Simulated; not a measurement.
NbSi2:
Space group P6₄22 (No. 181); a = 4.8129 Å, b = 4.8129 Å, c = 6.6126 Å, α = 90.00°, β = 90.00°, γ = 120.00°

```json
[
 {"atom": "Nb", "site": "3c", "symmetry": "222", "x": "0.5000", "y": "0.0000", "z": "0.0000"},
 {"atom": "Si", "site": "6i", "symmetry": "..2", "x": "0.1591", "y": "0.3182", "z": "0.0000"}
]
```

This is the PBE-relaxed structure.

**Question.** All from the unnamed program at the PBE level (PAW), unless another level is named. Predict the electronic character.

**Answer.** metallic (no gap).

**Question.** Predict the formation energy from the elements (no fitted shifts).

**Answer.** -0.56 eV/atom.

**Question.** And the density of states at the Fermi level?

**Answer.** 0.39 states/eV per atom (mean over ±0.08 eV).

Space group P6_422. The workflow started from a Materials Project entry (that database holds measured and hypothetical structures alike); the Crystallography Open Database files this formula in space group No. 181, but the cells were not matched. Whether it is the stable phase at ambient conditions was not checked. The PBE relaxation kept the symmetry of its start; its stability against distortions is not shown here. No spin polarisation was allowed. The references are the lowest solids computed at this level, not always the standard phases. Spin–orbit coupling is left out wherever it is not named.

Potentials: the later of the program's two PAW sets.
